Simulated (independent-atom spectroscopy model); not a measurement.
**CsBaVS₄: ion backscattering**

Material: CsBaVS₄, density 3.475 g/cm³ (from a DFT-relaxed cell). Calculated for a thin film: kinematic factor at the mean atomic weight, Rutherford cross section in the laboratory frame with L'Ecuyer screening, area = atoms × cross section. Energy loss, isotope splitting and nuclear resonances are left out, resolution is ideal, and atoms about as light as the ion give no peak.

Conditions: 2.3 MeV ⁴He ions, scattering angle 150°.

| energy (keV) | assignment | relative intensity | kinematic factor | cross section (b/sr) |
| --- | --- | --- | --- | --- |
| 1440 | S | 32.1 | 0.6259 | 0.280 |
| 1714 | V | 16.8 | 0.7454 | 0.587 |
| 2055 | Cs | 96.5 | 0.8937 | 3.37 |
| 2063 | Ba | 100.0 | 0.8969 | 3.49 |
